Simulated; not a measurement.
A run. Input:

Input:
```yaml
crystal:
  lattice:
    - [5.416619345, 0.0, 0.0]
    - [-2.7083096725, 4.6909299554, 0.0]
    - [0.0, 0.0, 9.6425120312]
  atoms:
    - { symbol: Na, position: [0.3333333333, 0.6666666667, 0.9174163882] }
    - { symbol: Na, position: [0.6666666667, 0.3333333333, 0.0825836118] }
    - { symbol: Na, position: [0.6666666667, 0.3333333333, 0.4174163882] }
    - { symbol: Na, position: [0.3333333333, 0.6666666667, 0.5825836118] }
    - { symbol: Na, position: [0.0, 0.0, 0.25] }
    - { symbol: Na, position: [0.0, 0.0, 0.75] }
    - { symbol: Bi, position: [0.6666666667, 0.3333333333, 0.75] }
    - { symbol: Bi, position: [0.3333333333, 0.6666666667, 0.25] }
kpoints:
  mp_grid: { grid: [9, 9, 5] }
basis: { xc_grid: 2 }
hamiltonian:
  xc: pbesol
  pseudopotentials: { kind: paw }
scf:
  occupations: { method: gaussian, width: 0.1 }
relax:
  f_tol: 0.002
  max_steps: 60
  cell: { stress_tol: 0.008 }
output: { eigenvalues: true }
```

Output (shortened):

```
Pseudopotential: Na, paw, valence charge 9
Pseudopotential: Bi, paw, valence charge 15
Functional definition: PBEsol
Crystal: 8 atoms, lattice volume = 245.006 Å³
Basis set: ecut = 420 eV, 4791 PW (Γ), exchange–correlation on 80×80×144 points (8 copies of the dense FFT grid, shifted against one another)
Bands: 51, of which v1, the nominal top of the filled ones, is band 42 counted from 1 (41 counted from 0)
Symmetry: 24 space group operations
Space group: P63/mmc (ITA 194), of the structure as read, at distance tolerance 6.3e-5 Å
k-points: 36 of 405
SCF iter   1: F=—  HF=-33342.324101 eV  |F-HF|=—  |Δ(HF+E_count)|=         —  Δρ=2.38e-3  dr2=1.37e-2  ethr=1.77e-3  ⟨swp⟩=9.2  Hψ=8113  notcnv=0  defer=2
preconditioner: auto → Resta (q_TF=auto, 2.282 Å⁻¹)
SCF iter   2: F=—  HF=-33342.316940 eV  |F-HF|=—  |Δ(HF+E_count)|=   7.16e-3  Δρ=8.32e-4  dr2=3.81e-3  ethr=1.63e-5  ⟨swp⟩=2.3  Hψ=3218  notcnv=0  defer=2
SCF iter   3: F=—  HF=-33342.316137 eV  |F-HF|=—  |Δ(HF+E_count)|=   8.03e-4  Δρ=2.43e-4  dr2=4.36e-4  ethr=4.53e-6  ⟨swp⟩=2.0  Hψ=2025  notcnv=0  defer=2
SCF iter   4: F=—  HF=-33342.316082 eV  |F-HF|=—  |Δ(HF+E_count)|=   5.42e-5  Δρ=6.98e-5  dr2=2.30e-5  ethr=5.19e-7  ⟨swp⟩=2.0  Hψ=2025  notcnv=0  defer=2
SCF iter   5: F=—  HF=-33342.316228 eV  |F-HF|=—  |Δ(HF+E_count)|=   1.46e-4  Δρ=2.05e-5  dr2=1.96e-6  ethr=2.74e-8  ⟨swp⟩=2.0  Hψ=2385  notcnv=0  defer=2
SCF iter   6: F=-33342.316229 eV  HF=-33342.316229 eV  |F-HF|=7.42e-10  |Δ(HF+E_count)|=   1.04e-7  Δρ=3.56e-6  dr2=6.67e-8  ethr=1.19e-10  ⟨swp⟩=10.0  Hψ=9218  notcnv=0
the last iteration of the SCF fills more bands at one k-point than at another …
SCF 1 converged in 6 iterations: F = -33342.316229 eV  dr2 = 6.67e-8
relax step   1: F+E_penalty+E_count = -33342.31622854 eV  Δ(F+E_penalty+E_count) = +0.000e0 eV  max|allowed force component| = 1.993e-4 eV/Å  Δτ_max = 0.0000 Å  P = -0.038 GPa  Ω = 245.006 Å³  (6 SCF iters, dr2 threshold 1.00e-7 eV, accepted)
Crystal: 8 atoms, lattice volume = 244.734 Å³
iter 1 solved again at ethr=2.19e-9 eV; its pass at ethr=3.10e-3 eV (dr2=1.84e-6 eV) is discarded
SCF iter   1: F=—  HF=-33342.316282 eV  |F-HF|=—  |Δ(HF+E_count)|=         —  Δρ=2.85e-5  dr2=3.07e-6  ethr=2.19e-9  ⟨swp⟩=3.0  Hψ=8347  notcnv=0
preconditioner: auto → Resta (q_TF=auto, 2.283 Å⁻¹)
SCF iter   2: F=—  HF=-33342.316289 eV  |F-HF|=—  |Δ(HF+E_count)|=   6.55e-6  Δρ=1.41e-5  dr2=6.83e-7  ethr=2.19e-9  ⟨swp⟩=2.0  Hψ=3071  notcnv=0
SCF iter   3: F=—  HF=-33342.316289 eV  |F-HF|=—  |Δ(HF+E_count)|=   7.77e-8  Δρ=4.84e-6  dr2=1.29e-7  ethr=8.13e-10  ⟨swp⟩=2.0  Hψ=1949  notcnv=0
SCF iter   4: F=—  HF=-33342.316289 eV  |F-HF|=—  |Δ(HF+E_count)|=   8.74e-9  Δρ=1.12e-6  dr2=4.78e-9  ethr=1.54e-10  ⟨swp⟩=2.2  Hψ=2282  notcnv=0
SCF iter   5: F=-33342.316289 eV  HF=-33342.316289 eV  |F-HF|=8.73e-11  |Δ(HF+E_count)|=  7.57e-10  Δρ=3.45e-7  dr2=3.20e-10  ethr=5.39e-12  ⟨swp⟩=4.2  Hψ=5303  notcnv=0
the last iteration of the SCF fills more bands at one k-point than at another …
SCF 2 converged in 5 iterations: F = -33342.316289 eV  dr2 = 3.20e-10
relax step   2: F+E_penalty+E_count = -33342.31628860 eV  Δ(F+E_penalty+E_count) = -6.006e-5 eV  max|allowed force component| = 8.912e-4 eV/Å  Δτ_max = 0.0002 Å  P = -0.018 GPa  Ω = 244.734 Å³  energy of the carried Pulay correction = +1.257e-5 eV  (5 SCF …
Crystal: 8 atoms, lattice volume = 244.492 Å³
iter 1 solved again at ethr=2.45e-9 eV; its pass at ethr=3.10e-3 eV (dr2=2.06e-6 eV) is discarded
SCF iter   1: F=—  HF=-33342.316308 eV  |F-HF|=—  |Δ(HF+E_count)|=         —  Δρ=3.07e-5  dr2=3.24e-6  ethr=2.45e-9  ⟨swp⟩=3.0  Hψ=8092  notcnv=0
preconditioner: auto → Resta (q_TF=auto, 2.283 Å⁻¹)
SCF iter   2: F=—  HF=-33342.316314 eV  |F-HF|=—  |Δ(HF+E_count)|=   6.49e-6  Δρ=1.45e-5  dr2=6.19e-7  ethr=2.45e-9  ⟨swp⟩=2.0  Hψ=3123  notcnv=0
SCF iter   3: F=—  HF=-33342.316314 eV  |F-HF|=—  |Δ(HF+E_count)|=   1.57e-7  Δρ=4.12e-6  dr2=8.11e-8  ethr=7.36e-10  ⟨swp⟩=2.0  Hψ=2046  notcnv=0
SCF iter   4: F=—  HF=-33342.316314 eV  |F-HF|=—  |Δ(HF+E_count)|=   2.44e-9  Δρ=1.04e-6  dr2=4.85e-9  ethr=9.66e-11  ⟨swp⟩=3.0  Hψ=3242  notcnv=0
SCF iter   5: F=-33342.316314 eV  HF=-33342.316314 eV  |F-HF|=1.46e-11  |Δ(HF+E_count)|=  5.38e-10  Δρ=3.13e-7  dr2=2.94e-10  ethr=1.10e-12  ⟨swp⟩=5.0  Hψ=6452  notcnv=0
the last iteration of the SCF fills more bands at one k-point than at another …
SCF 3 converged in 5 iterations: F = -33342.316314 eV  dr2 = 2.94e-10
relax step   3: F+E_penalty+E_count = -33342.31631395 eV  Δ(F+E_penalty+E_count) = -2.536e-5 eV  max|allowed force component| = 1.087e-4 eV/Å  Δτ_max = 0.0005 Å  P =  0.000 GPa  Ω = 244.492 Å³  energy of the carried Pulay correction = +2.377e-5 eV  (5 SCF …
Crystal: 8 atoms, lattice volume = 244.492 Å³
iter 1 solved again at ethr=5.72e-8 eV; its pass at ethr=3.10e-3 eV (dr2=4.80e-5 eV) is discarded
SCF iter   1: F=—  HF=-33342.316151 eV  |F-HF|=—  |Δ(HF+E_count)|=         —  Δρ=1.71e-6  dr2=2.64e-9  ethr=5.72e-8  ⟨swp⟩=3.1  Hψ=13266  notcnv=0
preconditioner: auto → Resta (q_TF=auto, 2.283 Å⁻¹)
SCF iter   2: F=—  HF=-33342.316293 eV  |F-HF|=—  |Δ(HF+E_count)|=   1.42e-4  Δρ=6.76e-7  dr2=3.66e-10  ethr=3.15e-12  ⟨swp⟩=3.9  Hψ=4427  notcnv=0
SCF iter   3: F=—  HF=-33342.316293 eV  |F-HF|=—  |Δ(HF+E_count)|=  2.91e-10  Δρ=3.83e-7  dr2=1.34e-10  ethr=1.00e-12  ⟨swp⟩=1.0  Hψ=1836  notcnv=0
SCF iter   4: F=—  HF=-33342.316293 eV  |F-HF|=—  |Δ(HF+E_count)|=  2.04e-10  Δρ=3.42e-8  dr2=5.30e-12  ethr=1.00e-12  ⟨swp⟩=1.0  Hψ=1837  notcnv=0
SCF iter   5: F=-33342.316293 eV  HF=-33342.316293 eV  |F-HF|=0.00e0  |Δ(HF+E_count)|=  1.46e-11  Δρ=2.30e-8  dr2=1.02e-12  ethr=1.00e-12  ⟨swp⟩=7.4  Hψ=8044  notcnv=0
the last iteration of the SCF fills more bands at one k-point than at another …
SCF 4 converged in 5 iterations: F = -33342.316293 eV  dr2 = 1.02e-12
relax step   4: F+E_penalty+E_count = -33342.31629252 eV  Δ(F+E_penalty+E_count) = +2.144e-5 eV  max|allowed force component| = 1.101e-4 eV/Å  Δτ_max = 0.0000 Å  P = +0.000 GPa  Ω = 244.492 Å³  stress off target by 7.95e-4 GPa  SCF on the basis re-selected at …
basis re-selected at this cell: Δ(F+E_penalty+E_count) = +2.144e-5 eV, ΔP = +0.000 GPa vs the last step
the relaxation is at rest under the 24 symmetry operations that the run kept from its start: a minimum is not shown …
SCF converged after 5 iterations
Stability not checked: this state was not tested for a lower state beside it, because too few of the mixer's solves of this state at the end of the SCF gave a …
Free energy (F): -33342.316293 eV
Harris-Foulkes:  -33342.316293 eV  (|F-HF|=0.00e0)
Internal energy: -33342.315539 eV  (E = F + TS)
E sigma→0 (E₀):  -33342.315916 eV
Entropy (-TS):   -0.000753 eV (-0.094 meV/atom)
Fermi energy:    4.082110 eV
--- Per-component energies (eV) ---
  E_band       = -1624.747162
  E_kinetic    = 1332.770718
  E_local      = -11662.530362  (includes V_loc(G=0)·N_el)
  E_nonlocal   = 1814.706765
  E_hartree    = 4141.972347
  E_xc         = -528.752560
  E_vxc        = -583.931064  (∫ρ·V_xc dr)
  E_paw        = -22541.108748  (= ΣΔE_a)
  E_vpaw       = -809.706771  (= ΣTr[D̂ρ^β])
  E_aug_tail   = -0.001103  (compensation charges beyond the density's cutoff)
  E_ewald      = -5899.880263
  E_core_change = 0.507667  (= ΣΔE_core)
  E_smearing   = -0.000753  (= −TS)
  E_closure    = 0.000000  (closes the sum)
  Σ components = -33342.316293   (vs F -33342.316293, Δ=0.00e0)
  [band-id]    e_kinetic+e_local+e_nonlocal+2·e_hartree+e_vxc+e_vpaw+e_augmentation_tail = -1624.747124   (vs E_band -1624.747162, Δ=3.81e-5)
--- Forces (eV/Å), atoms counted from 1 ---
  atom   1  Na     0.00000000     0.00000000     0.00011009
  atom   2  Na     0.00000000     0.00000000    -0.00011009
  atom   3  Na     0.00000000     0.00000000     0.00011009
  atom   4  Na     0.00000000     0.00000000    -0.00011009
  atom   5  Na     0.00000000     0.00000000     0.00000000
  atom   6  Na     0.00000000     0.00000000     0.00000000
  atom   7  Bi     0.00000000     0.00000000     0.00000000
  atom   8  Bi     0.00000000     0.00000000     0.00000000
  max |Σ_I F_I| component: 6.36e-18 eV/Å
--- Stress (GPa, compression-positive) ---
       -0.000297       0.000000       0.000000
        0.000000      -0.000297       0.000000
        0.000000       0.000000       0.000795
  P = ⅓ Tr σ = 0.0001 GPa (0.001 kbar)
--- Band table (eV; the first three rows and the last of 36) ---
  k-point 0: bands = ["-47.9396", "-47.9372", "-47.9372", "-47.9349", "-47.7309", "-47.7309", "-20.0422", "-20.0384", "-20.0384", "-20.0359", "-20.0331", "-20.0331", "-20.0205", "-20.0205", "-20.0148", "-20.0148", "-20.0011", "-19.9949", "-19.8529", …
  k-point 1: bands = ["-47.9395", "-47.9379", "-47.9365", "-47.9350", "-47.7309", "-47.7309", "-20.0413", "-20.0380", "-20.0380", "-20.0361", "-20.0338", "-20.0338", "-20.0198", "-20.0198", "-20.0152", "-20.0152", "-20.0008", "-19.9957", "-19.8528", …
  k-point 2: bands = ["-47.9391", "-47.9386", "-47.9358", "-47.9353", "-47.7309", "-47.7309", "-20.0393", "-20.0372", "-20.0369", "-20.0369", "-20.0353", "-20.0353", "-20.0181", "-20.0181", "-20.0164", "-20.0164", "-19.9998", "-19.9978", "-19.8525", …
  k-point 35: bands = ["-47.9384", "-47.9384", "-47.9360", "-47.9360", "-47.7309", "-47.7309", "-20.0428", "-20.0428", "-20.0396", "-20.0385", "-20.0322", "-20.0322", "-20.0203", "-20.0203", "-20.0155", "-20.0142", "-19.9965", "-19.9965", "-19.8519", …
--- Relaxed structure (3 steps of the walk, 3 accepted, 1 SCFs on fresh bases) ---
  F+E_penalty+E_count = -33342.31629252 eV   max|allowed force component| = 1.101e-4 eV/Å   (the final SCF, on the basis selected at the relaxed cell)
  cell:  # Å, volume = 244.4920 Å³
    - [5.413356512260804, 0.0, 0.0]
    - [-2.706678256130402, 4.688104259359783, 0.0]
    - [0.0, 0.0, 9.633871143248964]
  atoms:
    - { symbol: Na, position: [0.3333333333333333, 0.6666666666666666, 0.9173868231726027] }
    - { symbol: Na, position: [0.6666666666666666, 0.3333333333333333, 0.08261317682739758] }
    - { symbol: Na, position: [0.6666666666666666, 0.3333333333333333, 0.4173868231726024] }
    - { symbol: Na, position: [0.3333333333333333, 0.6666666666666666, 0.5826131768273977] }
    - { symbol: Na, position: [0.0, 0.0, 0.25] }
    - { symbol: Na, position: [0.0, 0.0, 0.7500000000000001] }
    - { symbol: Bi, position: [0.6666666666666666, 0.3333333333333333, 0.7500000000000001] }
    - { symbol: Bi, position: [0.3333333333333333, 0.6666666666666666, 0.25] }
```

Cost: very roughly 90 core-seconds on shared cores.

Space group P6_3/mmc. The first step of the workflow began from a Materials Project structure, measured or hypothetical; the Crystallography Open Database files this formula in space group No. 194, but the cells were not matched. Whether it is the stable phase at ambient conditions was not checked. The cell was relaxed with PBEsol under the symmetry of its start; whether a distortion lowers the energy is not shown. Scalar-relativistic: spin–orbit coupling is off unless named, which matters more the heavier the elements.

Potentials: the later of the program's two PAW sets.

The program is a plane-wave DFT code.
